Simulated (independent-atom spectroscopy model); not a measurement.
Electron backscattering and penetration of NdCoSb₂

Material: NdCoSb₂, density 7.808 g/cm³ (from a DFT-relaxed cell). Monte Carlo simulation with 6000 electron tracks, free-atom Dirac elastic cross sections and the Joy-Luo stopping power; no straggling, secondaries or channelling.

Beam tilt 0° from the normal.

```
beam (keV)  backscatter coefficient  mean exit energy / beam energy  depth holding 99 % of tracks (nm)  median deposition depth (nm)  radius holding 90 % of exits (nm)
         2                     0.39                            0.72                                 41                            12                                 18
         5                     0.39                            0.74                                150                            42                                 71
         7                     0.38                            0.73                                240                            70                                120
```

Run: 0.54 s of CPU time on 1 thread of Intel(R) Xeon(R) Processor @ 2.60GHz (shared host), peak memory 0.87 GiB.
